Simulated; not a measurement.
# Energy landscape of Si₂W

24 relaxations of Si2W ended in 18 distinct structures; the lowest 14 are listed. All values below come from r2SCAN (plane waves to 500 eV, PAW, scalar-relativistic).

```tsv
#	space group	Pearson	type	E − E(lowest) (eV/atom)	V (Å³/atom)	gap (eV, no SOC)	runs ending here
1	Pnma	oP12	–	0.00	14.12	0.00	1
2	I4/mmm	tI6	–	0.00	13.42	0.00	1
3	P4/nmm	tP6	–	0.06	14.30	0.00	2
4	P6₄22	hP9	–	0.07	13.34	0.13	4
5	Fddd	oF24	AFLOW prototype A2B_oF24_70_e_a (C54, as in TiSi2)	0.13	13.36	0.00	1
6	Cmcm	oS12	–	0.31	13.64	0.00	1
7	I4/mcm	tI12	AFLOW prototype A2B_tI12_140_h_a (C16, as in Al2Cu)	0.38	15.39	0.00	1
8	P2₁/m	mP6	–	0.43	15.56	0.00	1
9	Cmcm	oS12	AFLOW prototype A2B_oC12_63_2c_c (C49, as in ZrSi2)	0.43	14.86	0.00	1
10	P6₃/mmc	hP6	–	0.53	14.42	0.00	1
11	P6/mmm	hP3	–	0.74	13.72	0.00	1
12	P6₃/mmc	hP6	–	0.82	14.32	0.00	1
13	P6₃/mmc	hP12	AFLOW prototype AB2_hP12_194_f_ah (C14, as in MgZn2)	0.85	12.96	0.00	1
14	Fm-3m	cF12	AFLOW prototype AB2_cF12_225_a_c (C1, as in CaF2)	0.91	16.72	0.00	3
```

Pnma, oP12 is the lowest among the structures calculated here, level within the accuracy with I4/mmm, tI6.

Space group Pnma (No. 62); a = 6.068 Å, b = 3.341 Å, c = 8.355 Å, α = β = γ = 90.00°

```tsv
atom	site	symmetry	x	y	z
W	4c	.m.	0.2494	0.7500	0.3260
Si	4c	.m.	0.1335	0.2500	0.5370
Si	4c	.m.	0.0686	0.2500	0.1210
```

Probably no minimum, since a slightly shaken restart fell lower: P6₃/mmc, hP6 (by 0.29 eV/atom, to P6₃/mmc). Each run could gain symmetry but not lose that of its start, so entries can be saddle points. From databases, or of a type measured for this composition: I4/mmm, tI6; the others are generated cells (placed on structure types, drawn at random, substituted or restacked) that were not matched to a known phase here. Static energies at zero pressure. The runs use different k-meshes, so differences are rounded accordingly. No spin polarisation in the result. A magnetic state may lie lower. Spin-orbit coupling is missing; with elements this heavy it can move band edges by tenths of an eV or more. Gaps of cells over 8 atoms come from the SCF mesh and high-symmetry points alone.
